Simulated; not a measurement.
Data:

TiBr$_{2}$:
```yaml
crystal:
  lattice:
    - [3.50243, 0.00000, 0.00000]
    - [-1.75122, 3.03320, 0.00000]
    - [0.00000, 0.00000, 7.62697]
  atoms:
    - { symbol: Br, position: [0.33333, 0.66667, 0.22163] }
    - { symbol: Br, position: [0.66667, 0.33333, 0.77837] }
    - { symbol: Ti, position: [0.00000, 0.00000, 0.00000] }
```

This is the PBE-relaxed structure.

All from PBE (plane waves, PAW), unless another level is named. Predict the electronic character.

metallic (no gap).

What about the density of states at the Fermi level?

1.1 states/eV per atom (mean over ±0.08 eV).

What about the formation energy from the elements (no fitted shifts)?

-1035 meV/atom.

Space group P-3m1 (CdI2 type). The workflow started from an entry of the Crystallography Open Database (COD). Its standing as an ambient phase is unchecked. The cell was relaxed with PBE under the symmetry of its start; whether a distortion lowers the energy is not shown. No spin polarisation was allowed. A crystal of weakly bound layers computed without a dispersion correction: the cell and the soft elastic constants depend strongly on that. The references are the lowest solids computed at this level, not always the standard phases. Spin–orbit coupling is left out wherever it is not named.

Potentials: the later of the program's two PAW sets.
